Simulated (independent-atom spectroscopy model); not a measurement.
Calculated thin-foil intensities (RBEB ionisation, xraylib yields and rates) for an ideal detector. Only a fixed set of main lines is modelled (Kα, Kβ; from Sc Lℓ, Lη, Lα, Lβ1-4,6,15, Lγ1-3; from Gd Mα and Mβ, which are rough), and Siegbahn partners within 80 eV are merged at their weighted mean. Lines under 0.5 % are left out. Conditions: 200 keV beam, spectrum up to 10 keV.

Question: Every element of the compound shows at least one peak. Which elements are present, and in what ratio?

| energy (keV) | relative intensity |
| --- | --- |
| 0.615 | 2.5 |
| 0.628 | 0.66 |
| 0.704 | 23.4 |
| 0.718 | 6.7 |
| 0.792 | 1.3 |
| 3.188 | 3.8 |
| 3.437 | 1.2 |
| 3.604 | 100.0 |
| 3.844 | 43.7 |
| 3.915 | 16.8 |
| 3.980 | 0.78 |
| 4.101 | 12.6 |
| 4.349 | 5.6 |
| 4.600 | 3.4 |
| 6.400 | 31.8 |
| 7.058 | 4.3 |

In this model the signal per atom, relative to the largest, is 0.954 for the peak at 6.400, 1.00 for the peak at 3.604.

Answer: FeSb₃. Assignments: 0.615 Fe Lℓ, 0.628 Fe Lη, 0.704 Fe Lα1,2, 0.718 Fe Lβ1, 0.792 Fe Lβ3,4, 3.188 Sb Lℓ, 3.437 Sb Lη, 3.604 Sb Lα1,2, 3.844 Sb Lβ1, 3.915 Sb Lβ3,4, 3.980 Sb Lβ6, 4.101 Sb Lβ2,15, 4.349 Sb Lγ1, 4.600 Sb Lγ2,3, 6.400 Fe Kα1,2, 7.058 Fe Kβ1,3. Intensity over signal per atom gives Fe 31.8/0.954 ≈ 33, Sb 100.0/1.00 ≈ 100, in the ratio 1 : 3.
